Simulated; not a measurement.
Computed properties of MoS2

MoS₂:
```yaml
crystal:
  lattice:
    - [0.00000, 2.89838, 2.89838]
    - [2.89838, 0.00000, 2.89838]
    - [2.89838, 2.89838, 0.00000]
  atoms:
    - { symbol: Mo, position: [0.00000, 0.00000, 0.00000] }
    - { symbol: S, position: [0.25000, 0.25000, 0.25000] }
    - { symbol: S, position: [0.75000, 0.75000, 0.75000] }
```

Space group Fm-3m (No. 225), fluorite; conventional cell a = 5.797 Å, b = 5.797 Å, c = 5.797 Å, α = 90.00°, β = 90.00°, γ = 90.00°.

Method: PBEsol (plane waves, PAW). Structure relaxed to zero pressure with the same functional. Other levels are named where they apply.

### Cell and energy

```
Quantity                                                       Value
-----------------------------------------------------  -------------
Volume per atom                                             16.23 Å³
Density                                                   5.46 g/cm³
Formation energy from the elements (no fitted shifts)  -0.26 eV/atom
```

### Electronic structure

```
Property                                                                   Result
------------------------------------  -------------------------------------------
Electronic character                                            metallic (no gap)
Density of states at the Fermi level  1.1 states/eV per atom (mean over ±0.08 eV)
Gap with spin–orbit coupling                                      none (metallic)
```

### Mechanics

```
Property                                                                       Value
--------------------------------------------  --------------------------------------
Bulk modulus (Birch–Murnaghan fit)                                           154 GPa
Pressure derivative B′                                                           4.3
Elastic constants (relaxed ions, GPa)               C11 = 199, C12 = 130, C44 = 10.9
Mechanical stability                          stable (all eigenvalues of C positive)
Hill bulk and shear moduli                                          153 and 17.6 GPa
Young's modulus                                                             50.9 GPa
Poisson's ratio                                                                 0.44
Debye temperature from the elastic constants                                   241 K
```

### Phonons

```
Property                                        Value
-----------------------------  ----------------------
Highest zone-centre frequency               275 cm^-1
Zone-centre stability          no imaginary mode at Γ
```

A made-up cell: these elements were put on the sites of a structure type; neither database checked (COD, Materials Project) lists it. It is not the phase usual at ambient conditions (space group No. 160, 194). The PBEsol relaxation kept the symmetry of its start. No spin polarisation was allowed. As this level gives no gap, shear constants depend on the k-mesh and smearing (Fermi–Dirac, 0.1 eV here). As this level gives no gap, phonon frequencies hold no LO–TO term and depend on the k-mesh and smearing (Fermi–Dirac, 0.1 eV here). On the denser mesh and wider smearing of the elastic run this cell carries a stress of 0.3 GPa. The references are the lowest solids computed at this level, not always the standard phases. Spin–orbit coupling is left out wherever it is not named.

Potentials: the earlier of the program's two PAW sets. The files were generated under PBE; for other functionals the program regenerates the frozen cores, and for LDA and PBEsol the local potential too.
